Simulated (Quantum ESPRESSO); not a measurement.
Field gradients of LaSc3(BO3)4 from PBE PAW (JTH datasets; density from pw.x of a modified build of Quantum ESPRESSO, gradients reconstructed from it by a script), 30 Ha, k-mesh 4×4×4 through Γ:

```xyz
20
Lattice="4.9167 2.8386 2.6445 -4.9167 2.8386 2.6445 0.0000 -5.6773 2.6445" Properties=species:S:1:pos:R:3 pbc="T T T"
La     0.0000     0.0000     3.9667
Sc    -2.2187    -3.8428     3.9667
Sc     4.4373     0.0000     3.9667
Sc    -2.2187     3.8428     3.9667
B      0.0000     0.0000     0.0000
B      2.2089    -1.8513     2.6445
B      0.4988     2.8386     2.6445
B     -2.7078    -0.9873     2.6445
O      4.2273     1.6447     2.6445
O     -3.5380     2.8386     2.6445
O     -0.6893    -4.4833     2.6445
O     -0.8785     2.8386     2.6445
O     -2.0191    -2.1801     2.6445
O      2.8976    -0.6586     2.6445
O      1.1470     1.6384     2.5220
O     -1.9924     0.1742     2.5220
O      0.8454    -1.8125     2.5220
O      0.8454     1.8125     5.4114
O      1.1470    -1.6384     5.4114
O     -1.9924    -0.1742     5.4114
```
The cell comes from the Materials Project (a computed structure). It is LaSc3(BO3)4 in R32; whether this form has been observed was not checked. Stability against distortions was not tested. Forces on the atoms reach 0.28 eV/Å at this level. The run has no spin polarisation.

Vzz is the sum of three terms, each taken along its main axis: the smooth valence density, the ions (nucleus and frozen core) with the augmentation charges of all other spheres, and the all-electron minus smooth density in the atom's own sphere. The split hangs on the datasets.  Cores are frozen. Against all-electron runs on small test molecules, this scheme's |Vzz| missed by −11 % on Sc, +19 % on B, −2 to +6 % on O. La had no test against all-electron runs. Spin–orbit coupling is left out, a limit on La. Where η passes 0.9 the sign of Vzz means little.

| site | smooth valence density | ions and other spheres | own sphere | Vzz (a.u.) |
|---|---|---|---|---|
| La (atom 1) | 0.031 | -0.033 | ? | ? |
| Sc (atoms 2, 3, 4) | -0.061 | 0.059 | ? | ? |
| B1 (atom 5) | 1.057 | -0.869 | ? | ? |
| B2 (atoms 6, 7, 8) | 1.061 | -0.879 | ? | ? |
| O1 (atoms 9, 10, 11) | 0.151 | -0.304 | ? | ? |
| O3 (atoms 15, 16, 17, 18, 19, 20) | 0.127 | -0.263 | ? | ? |

Task: Some entries are withheld; supply them.

Result: 
- La (atom 1), own sphere: -0.791
- La (atom 1), Vzz (a.u.): -0.793
- Sc (atoms 2, 3, 4), own sphere: -0.168
- Sc (atoms 2, 3, 4), Vzz (a.u.): -0.170
- B1 (atom 5), own sphere: 0.155
- B1 (atom 5), Vzz (a.u.): 0.343
- B2 (atoms 6, 7, 8), own sphere: 0.155
- B2 (atoms 6, 7, 8), Vzz (a.u.): 0.336
- O1 (atoms 9, 10, 11), own sphere: -0.485
- O1 (atoms 9, 10, 11), Vzz (a.u.): -0.638
- O3 (atoms 15, 16, 17, 18, 19, 20), own sphere: -0.424
- O3 (atoms 15, 16, 17, 18, 19, 20), Vzz (a.u.): -0.560
